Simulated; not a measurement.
## ThTe in the CrB-type structure

The computed numbers are results of PBEsol, scalar-relativistic (no spin polarisation) in a plane-wave PAW code at 420 eV, 8×8×6 k-mesh, Gaussian smearing of 0.05 eV; PAW files: the program's generated set soft_2.

```
CELL_PARAMETERS angstrom
1.89244 -5.85627 0.00000
1.89244 5.85627 0.00000
0.00000 0.00000 5.17631
ATOMIC_POSITIONS crystal
Th 0.87339 0.12661 0.25000
Th 0.12661 0.87339 0.75000
Te 0.60254 0.39746 0.25000
Te 0.39746 0.60254 0.75000
```

This is a trial structure; measured cells of the compound in the Crystallography Open Database are in space group Pm-3m.

The cell above was scaled in volume, and shape and atoms were relaxed at each volume within its symmetry. Energies are counted from the cell above.

The cell is relaxed to zero pressure at this level.

| V (Å³/atom) | ΔE (meV/atom) | P from the stress (GPa) |
| --- | --- | --- |
| 27.536 | 13.59 | 3.98 |
| 28.110 | 3.23 | 1.88 |
| 28.684 | 0.00 | 0.00 |
| 29.257 | 3.15 | -1.68 |
| 29.831 | 11.98 | -3.18 |

Task: Do the energies and the pressures agree? Compare −ΔE/ΔV between neighbouring points (1 meV/Å³ = 0.1602 GPa) with the mean of their pressures.

Result: 
| interval (Å³/atom) | −ΔE/ΔV (GPa) | mean P (GPa) |
| --- | --- | --- |
| 27.54 to 28.11 | 2.9 | 2.9 |
| 28.11 to 28.68 | 0.9 | 0.9 |
| 28.68 to 29.26 | -0.9 | -0.8 |
| 29.26 to 29.83 | -2.5 | -2.4 |
They differ by 0.04 GPa at most.

Task: What do the two routes give for V0, B0 and B0′?

Result: A third-order Birch–Murnaghan fit of the energies: V0 = 28.68 Å³/atom, B0 = 89 GPa, B0′ = 4.7. A polynomial of P in ln V, with B = −dP/d ln V at P = 0: V0 = 28.68 Å³/atom, B0 = 89 GPa, B0′ = 4.6.

B0·V0 = 89.0 GPa × 28.68 Å³ = 15.92 eV/atom sets the scale: near the minimum ΔE ≈ ½ B0 V0 x², with x = V/V0 − 1, and a pressure of 0.9 GPa squeezes the volume by about 1 %. At the ends of the curve: x = −4.0 % predicts 12.6 meV/atom and the run gives 13.6; x = +4.0 % predicts 12.9 meV/atom and the run gives 12.0. The lopsidedness is anharmonic: atoms resist being pushed together more than being pulled apart.

Scalar-relativistic only: spin–orbit splittings of the heavy atoms' levels are missing. The run is a metal.

Wall times with 4 atoms in the input, where recorded: PBEsol fixed-volume relaxation (4 runs), 19 to 22 s each; PBEsol single point, 23 s. They ran on 4 threads of Arm Neoverse V2. Launch command: `dft run input.yaml --threads 4 --pin off --max-ram 4096MiB --backend cpu --events-out ev --progress --plain --runs-dir out`. The times give a sense of scale, and aren't a controlled comparison. The hosts were shared, so the times are rough. The program was a development build.
